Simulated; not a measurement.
CaF₂ in space group P6_3/mmc (No. 194; Ca on 2c, F on 4f) under volume change, r²SCAN in a plane-wave PAW code, shape and atoms relaxed at each volume.

```
V (Å³/atom)  E − E(relaxed) (meV/atom)  P (GPa)  gap on the k-mesh (eV)
-----------  -------------------------  -------  ----------------------
12.577                            32.1     9.02                    6.15
12.992                            13.5     5.50                    6.02
13.406                             3.2     2.53                    5.89
13.821                             0.0     0.00                    5.76
14.236                             2.8    -2.14                    5.64
14.650                            10.7    -3.92                    5.53
15.065                            22.9    -5.37                    5.41
```

**Question.** What does a third-order Birch–Murnaghan fit give for V₀, B₀ and B′?

**Answer.** V₀ = 13.82 Å³/atom, B₀ = 76.7 GPa, B′ = 4.7.

**Question.** How does the gap respond to pressure near equilibrium?

**Answer.** dE_g/d ln V ≈ -4.1 eV, so dE_g/dP = −(dE_g/d ln V)/B₀ ≈ 54 meV/GPa (for the gap sampled on this mesh).

The start of the workflow was typed in or built on a structure type; neither database checked (COD, Materials Project) lists it. It is not the phase usual at ambient conditions (space group No. 225). The cell was relaxed with r²SCAN under the symmetry of its start; whether a distortion lowers the energy is not shown.

Potentials: the earlier of the program's two PAW sets. The files were generated under PBE; for other functionals the program regenerates the frozen cores, and for LDA and PBEsol the local potential too.
